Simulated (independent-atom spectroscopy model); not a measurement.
X-ray reflectivity of Cu / Hf / Pd / ZrO₂ / MgO

Model calculation of the specular X-ray reflectivity by Parratt recursion with Névot-Croce roughness and Henke factors; no beam divergence or background; θ is the grazing angle of incidence, not 2θ. Photon energy 8047.8 eV; layers from the top.

```csv
layer,density (g/cm³),thickness (nm),roughness of its top (nm)
Cu,7.84,8.02,0.32
Hf,12.96,14,0.42
Pd,10.54,35.2,0.23
ZrO₂,5.08,4.7,0.2
MgO,3.58,substrate,0.55
```

```
θ (°)  log₁₀ R
 0.07     0.00
 0.09     0.00
 0.11    -0.01
 0.13    -0.01
 0.15    -0.01
 0.17    -0.01
 0.19    -0.01
 0.21    -0.01
 0.23    -0.02
 0.25    -0.02
 0.27    -0.02
 0.29    -0.02
 0.31    -0.03
 0.33    -0.04
 0.35    -0.05
 0.37    -0.06
 0.39    -0.09
 0.41    -0.14
 0.43    -0.30
 0.45    -0.75
 0.47    -1.78
 0.49    -2.65
 0.51    -1.83
 0.53    -1.86
 0.55    -1.56
 0.57    -1.72
 0.59    -1.59
 0.61    -1.48
 0.63    -1.69
 0.65    -1.59
 0.67    -1.57
 0.69    -1.89
 0.71    -1.89
 0.73    -1.82
 0.75    -2.19
 0.77    -2.31
 0.79    -2.08
 0.81    -2.38
 0.83    -2.92
 0.85    -2.48
 0.87    -2.66
 0.89    -4.37
 0.91    -2.97
 0.93    -2.97
 0.95    -4.51
 0.97    -2.89
 0.99    -2.71
 1.01    -3.32
 1.03    -3.12
 1.05    -2.66
 1.07    -2.86
 1.09    -3.37
 1.11    -2.78
 1.13    -2.65
 1.15    -3.00
 1.17    -3.14
 1.19    -2.76
 1.21    -2.81
 1.23    -3.32
 1.25    -3.30
```

The reflectivity stays below one half from 0.45° on. Away from its ends the grid shows 12 minima deeper than 0.02 in log₁₀ R, and log₁₀ R is -3.3 at 1.25°. Above the critical angle this step would barely resolve the fastest fringes.
